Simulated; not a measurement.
Given:

SiC$_{2}$:
```
CELL_PARAMETERS angstrom
      3.15636     0.00000     0.00000
      0.00000     3.15636     0.00000
      0.00000     0.00000     6.86964
ATOMIC_POSITIONS crystal
  Si 0.00000 0.00000 0.25000
  Si 0.00000 0.00000 0.75000
  C  0.00000 0.50000 0.09918
  C  0.50000 0.00000 0.59918
  C  0.00000 0.50000 0.90082
  C  0.50000 0.00000 0.40082
```

This is the PBEsol-relaxed structure.

Q: All from DFT-PBEsol with PAW potentials, unless another level is named. Estimate the highest zone-centre frequency.

A: 1499 cm⁻¹.

Q: Give the bulk modulus (Birch–Murnaghan fit).

A: 162 GPa.

Space group P4_2/mmc. The start of the workflow was typed in or built on a structure type; neither database checked (COD, Materials Project) lists it. Whether it is the stable phase at ambient conditions was not checked. Symmetry was held in the PBEsol relaxation; of distortions, only those at the zone centre were tested. Its formation energy is positive at this level, so the cell may be metastable or incomplete. As this level gives no gap, phonon frequencies hold no LO–TO term and depend on the k-mesh and smearing (Fermi–Dirac, 0.1 eV here).

Potentials: the earlier of the program's two PAW sets. The files were generated under PBE; for other functionals the program regenerates the frozen cores, and for LDA and PBEsol the local potential too.
